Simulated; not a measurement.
Bi$_{2}$Te$_{3}$:
```cif
data_Bi6Te9
_chemical_formula_sum 'Bi6 Te9'
_space_group_name_H-M_alt 'R-3m :H'
_space_group_IT_number 166
_space_group_name_Hall '-R 3 2"'
_cell_length_a 4.40070
_cell_length_b 4.40070
_cell_length_c 31.59821
_cell_angle_alpha 90.000
_cell_angle_beta 90.000
_cell_angle_gamma 120.000
loop_
_atom_site_label
_atom_site_type_symbol
_atom_site_symmetry_multiplicity
_atom_site_Wyckoff_symbol
_atom_site_fract_x
_atom_site_fract_y
_atom_site_fract_z
_atom_site_occupancy
Bi1 Bi 6 c 0.00000 0.00000 0.39800 1
Te1 Te 3 a 0.00000 0.00000 0.00000 1
Te2 Te 6 c 0.00000 0.00000 0.21456 1
```
(The calculation used a cell of 5 atoms; values per cell refer to that cell.)

Relaxed at zero pressure with r²SCAN+D4 (plane waves, PAW).

Q: The volume is lowered by 3 % and shape and atoms relax at that volume. What pressure results, and how do the axes share the change?

A: 0.9 GPa; a -0.6 %, b -0.6 %, c -1.8 %; the energy rises by 3 meV/atom.

Q: The gap sampled on the k-mesh is 0.74 eV before. And after?

A: 0.64 eV.

Q: Give the new structure.

A: 
Space group R-3m, hexagonal axes (No. 166); a = 4.3742 Å, b = 4.3742 Å, c = 31.0227 Å, α = 90.00°, β = 90.00°, γ = 120.00°

```csv
atom,site,symmetry,x,y,z
Bi,6c,3m,0.0000,0.0000,0.3989
Te,3a,-3m,0.0000,0.0000,0.0000
Te,6c,3m,0.0000,0.0000,0.2125
```

The phase is kept; no other phase was compared at this pressure.

Symmetry was held in the r²SCAN+D4 relaxation. Scalar-relativistic: spin–orbit coupling is off unless named, which matters more the heavier the elements.

Potentials: the later of the program's two PAW sets.
